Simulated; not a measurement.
B4C in space group R-3m (No. 166; B on 18h, B on 18h, C on 6c, C on 3b) under volume change, plane-wave PAW PBEsol, shape and atoms relaxed at each volume.

```tsv
V (Å³/atom)	E − E(relaxed) (meV/atom)	P (GPa)	gap on the k-mesh (eV)
6.663	49.8	26.01	1.42
6.883	[?]	[?]	[?]
7.102	5.0	7.51	1.46
7.322	0.0	0.00	1.47
7.542	4.6	-6.54	1.49
7.761	17.5	-12.23	1.51
7.981	[?]	[?]	[?]
```

### Question
What belongs in the gaps?

### Answer

- 6.883, E − E(relaxed) (meV/atom): 21.1
- 6.883, P (GPa): 16.12
- 6.883, gap on the k-mesh (eV): 1.44
- 7.981, E − E(relaxed) (meV/atom): 37.8
- 7.981, P (GPa): -17.18
- 7.981, gap on the k-mesh (eV): 1.52

### Question
What does a third-order Birch–Murnaghan fit give for V₀, B₀ and B′?

### Answer
V₀ = 7.32 Å³/atom, B₀ = 233 GPa, B′ = 3.6.

### Question
How does the gap respond to pressure near equilibrium?

### Answer
dE_g/d ln V ≈ 0.6 eV, so dE_g/dP = −(dE_g/d ln V)/B₀ ≈ -2.4 meV/GPa (for the gap sampled on this mesh).

The workflow started from a Materials Project entry (that database holds measured and hypothetical structures alike); the Crystallography Open Database copy checked does not list it. The cell is an idealised ordering, B12 icosahedra joined by C–C–C chains. Real boron carbide has mostly B11C icosahedra and C–B–C chains, so the gap and stiffness here are not those of the real material. Symmetry was held in the PBEsol relaxation; its stability against distortions is not shown here.

Potentials: the earlier of the program's two PAW sets. The files were generated under PBE; for other functionals the program regenerates the frozen cores, and for LDA and PBEsol the local potential too.
